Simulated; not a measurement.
## Property card for Gd2O3

Gd2O3:
```yaml
crystal:
  lattice:
    - [6.65438, 1.85129, 0.00000]
    - [-6.65438, 1.85129, 0.00000]
    - [-3.08063, 0.00000, 5.61575]
  atoms:
    - { symbol: Gd, position: [0.62622, 0.37378, 0.95924] }
    - { symbol: Gd, position: [0.37378, 0.62622, 0.04076] }
    - { symbol: O, position: [0.75000, 0.25000, 0.75000] }
    - { symbol: O, position: [0.42724, 0.57276, 0.76056] }
    - { symbol: O, position: [0.57276, 0.42724, 0.23944] }
    - { symbol: Gd, position: [0.12622, 0.87378, 0.45924] }
    - { symbol: Gd, position: [0.87378, 0.12622, 0.54076] }
    - { symbol: O, position: [0.25000, 0.75000, 0.25000] }
    - { symbol: O, position: [0.92724, 0.07276, 0.26056] }
    - { symbol: O, position: [0.07276, 0.92724, 0.73944] }
```

Space group P-3m1 (No. 164) within a loose tolerance, since the spin order makes the relaxed cell slightly monoclinic (C2/m); idealised conventional cell a = 3.6992 Å, b = 3.6992 Å, c = 5.8342 Å, α = 90.00°, β = 90.00°, γ = 120.00°.

Method: plane-wave PAW PBEsol. The cell and atoms are relaxed at this level. Other levels are named where they apply.

**Cell and energy**

- Volume per atom: 13.84 Å³
- Density: 8.70 g/cm³
- Formation energy from the elements (no fitted shifts): -3.47 eV/atom

**Electronic structure**

Band gap: 3.31 eV (direct)
Valence-band maximum: at Γ
Conduction-band minimum: at Γ
Electron effective mass: 2.5, 2.8, 4.6 mₑ (principal values)
Weight of the conduction-edge state by species (Voronoi cells): Gd 89 %, O 11 %
Hole effective mass: 0.60, 1.7, 1.9 mₑ (principal values)
Weight of the valence-edge state by species (Voronoi cells): O 82 %, Gd 18 %

**Magnetism**

- Magnetic order = antiferromagnetic
- Net moment = 0.00 μB per atom

The workflow started from a Materials Project entry (that database holds measured and hypothetical structures alike); the Crystallography Open Database copy checked does not list it. COD files the formula under space group No. 199, 206, so this cell is another polymorph or a model. Whether it is the stable phase at ambient conditions was not checked. The cell was relaxed with PBEsol under the symmetry of its start, as lowered by the spin order; whether a distortion lowers the energy is not shown. The run started spin-polarised. Spin order of the final state: antiferromagnetic (doubled cell, q = (1 1 1)/2), chosen from 5 collinear starts compared on coarse meshes (ties went to the first, and starts can fall back to one state), not a proven ground state. Caveat: open 4f shells can settle in a state that is not the lowest. No Hubbard U is applied. Point labels and valley counts follow the cell and symmetry of the run, lower than the named group. The references are the lowest solids computed at this level, not always the standard phases (solids in place of the gases). For Gd this is the hcp metal with antiferromagnetic order, whereas real Gd orders ferromagnetically. Scalar-relativistic: spin–orbit coupling is off unless named, which matters more the heavier the elements.

Potentials: the later of the program's two PAW sets.
